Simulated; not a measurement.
MnGe2N4:
```yaml
crystal:
  lattice:
    - [3.01273, 0.00000, 0.00000]
    - [-1.50636, 2.60910, 0.00000]
    - [0.00000, 0.00000, 40.00000]
  atoms:
    - { symbol: N, position: [0.33333, 0.66667, 0.41392] }
    - { symbol: Ge, position: [0.66667, 0.33333, 0.42876] }
    - { symbol: N, position: [0.66667, 0.33333, 0.47512] }
    - { symbol: Mn, position: [0.00000, 0.00000, 0.50000] }
    - { symbol: N, position: [0.33333, 0.66667, 0.52488] }
    - { symbol: Ge, position: [0.33333, 0.66667, 0.57124] }
    - { symbol: N, position: [0.66667, 0.33333, 0.58608] }
```
The run is spin-polarised.
Free-standing layer in the xy plane with vacuum along z and no interaction between images.

Relaxed with r²SCAN+D4.

All from plane-wave PAW r²SCAN+D4, unless another level is named. Give the net moment.

0.43 μB per atom.

What about the Bader charges?

N -1.57 to -1.42, Ge +2.12, Mn +1.75 e.

Space group P-3m1 (MA2Z4 (octahedral core, outer Z over the far inner Z)-type). The layer was typed in or built on a layer type; whether it exists free-standing was not checked. The r²SCAN+D4 relaxation kept the symmetry of its start; whether a distortion lowers the energy is not shown. Magnetic state: ferromagnetic, chosen from 2 collinear starts compared on coarse meshes (ties went to the first, and starts can fall back to one state), not a proven ground state. Other orbital occupations within this spin state were not tried. No Hubbard U is applied.

Potentials: the later of the program's two PAW sets.
